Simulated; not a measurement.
# Ra₃Ge (antiAuCu3 structure)

Computed with an electronic-structure code (plane waves, PAW, 600 eV cutoff): PBE, scalar-relativistic, no spin polarisation, Γ-centred 6×6×6 mesh, 0.05 eV Gaussian smearing; PAW files: the program's generated set soft_2.

```cif
data_structure
_symmetry_space_group_name_H-M 'Pm-3m'
_symmetry_Int_Tables_number 221
_cell_length_a 5.6938
_cell_length_b 5.6938
_cell_length_c 5.6938
_cell_angle_alpha 90.000
_cell_angle_beta 90.000
_cell_angle_gamma 90.000
_cell_volume 184.59
loop_
_atom_site_label
_atom_site_type_symbol
_atom_site_symmetry_multiplicity
_atom_site_Wyckoff_symbol
_atom_site_fract_x
_atom_site_fract_y
_atom_site_fract_z
_atom_site_occupancy
Ra1 Ra 3 c 0.00000 0.50000 0.50000 1
Ge1 Ge 1 a 0.00000 0.00000 0.00000 1
```

The cell came from substitution into a structure type; no database entry of this phase was matched, which doesn't show that none exists.

The cell above was scaled in volume, its shape and atoms being fixed by the lattice's symmetry. Energies are counted from the cell above.

Cell and atoms are those of this level's equilibrium.

```csv
V (Å³/atom),ΔE (meV/atom),P (GPa)
43.61,6.7,0.92
44.30,3.4,0.64
45.22,0.8,0.29
46.15,0.0,0.00
47.07,0.8,-0.26
47.99,2.9,-0.51
49.38,8.7,-0.85
50.76,17.3,-1.14
```

What do the points give for the equilibrium volume, the bulk modulus and its pressure derivative (third-order Birch–Murnaghan)?

V0 = 46.16 Å³/atom, B0 = 14.0 GPa, B0′ isn't fixed: the energies give 3.6, and a fit of the pressures differs by over 0.35.

B0·V0 = 14.0 GPa × 46.16 Å³ = 4.04 eV/atom sets the scale: near the minimum ΔE ≈ ½ B0 V0 x², with x = V/V0 − 1, and a pressure of 0.14 GPa squeezes the volume by about 1 %. At the ends of the curve: x = −5.5 % predicts 6.2 meV/atom and the run gives 6.7; x = +10.0 % predicts 20.1 meV/atom and the run gives 17.3. The lopsidedness is anharmonic: atoms resist being pushed together more than being pulled apart.

These numbers lack spin–orbit coupling. The run is a metal.

Timing: 8 of the runs behind this (PBE single point; inputs of 4 atoms) needed 14 to 79 s of wall time each (median 17 s), on 2 threads (processor not recorded). The program was a development build.
